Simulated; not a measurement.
Data:

NaCl:
Space group Pm-3m (No. 221); a = 3.4605 Å, b = 3.4605 Å, c = 3.4605 Å, α = 90.00°, β = 90.00°, γ = 90.00°

| atom | site | symmetry | x | y | z |
|---|---|---|---|---|---|
| Na | 1a | m-3m | 0.0000 | 0.0000 | 0.0000 |
| Cl | 1b | m-3m | 0.5000 | 0.5000 | 0.5000 |

This is the r²SCAN-relaxed structure.

### Question
All from plane-wave PAW r²SCAN, unless another level is named. Give the Bader charges.

### Answer
Na +0.89, Cl -0.89 e.

### Question
Next, the static dielectric constant ε0 (ions relaxed, cell fixed)?

### Answer
14.8.

### Question
And the Born charges (a third of the trace)?

### Answer
Na +1.16, Cl -1.16 e.

This is a known high-pressure phase of the composition, computed here at zero pressure and temperature. Symmetry was held in the r²SCAN relaxation; of distortions, only those at the zone centre were tested.

Potentials: the earlier of the program's two PAW sets. The files were generated under PBE; for other functionals the program regenerates the frozen cores, and for LDA and PBEsol the local potential too.
